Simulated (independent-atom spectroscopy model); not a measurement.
X-ray reflectivity of Pd / ZnSe / CoSi₂ / SiC

Simulated: specular X-ray reflectivity by Parratt recursion with Névot-Croce roughness and Henke factors; no beam divergence or background; θ is the grazing angle of incidence, not 2θ. Photon energy 8047.8 eV; layers from the top.

```
layer  density (g/cm³)  thickness (nm)  roughness of its top (nm)
   Pd            12.02            1.82                       0.61
 ZnSe             4.78            2.56                       0.61
CoSi₂             4.43            43.4                       0.85
  SiC             3.21       substrate                       0.74
```

```tsv
θ (°)	log₁₀ R
0.07	-0.01
0.09	-0.02
0.11	-0.02
0.13	-0.03
0.15	-0.03
0.17	-0.04
0.19	-0.05
0.21	-0.05
0.23	-0.07
0.25	-0.08
0.27	-0.11
0.29	-0.19
0.31	-0.41
0.33	-0.54
0.35	-0.72
0.37	-0.74
0.39	-0.89
0.41	-0.99
0.43	-0.99
0.45	-1.09
0.47	-1.22
0.49	-1.22
0.51	-1.24
0.53	-1.36
0.55	-1.44
0.57	-1.43
0.59	-1.46
0.61	-1.56
0.63	-1.63
0.65	-1.62
0.67	-1.65
0.69	-1.74
0.71	-1.81
0.73	-1.81
0.75	-1.82
0.77	-1.89
0.79	-1.97
0.81	-1.99
0.83	-1.99
0.85	-2.04
```

The reflectivity stays below one half from 0.31° on. Away from its ends the grid shows no minima deeper than 0.02 in log₁₀ R, and log₁₀ R is -2.0 at 0.85°.
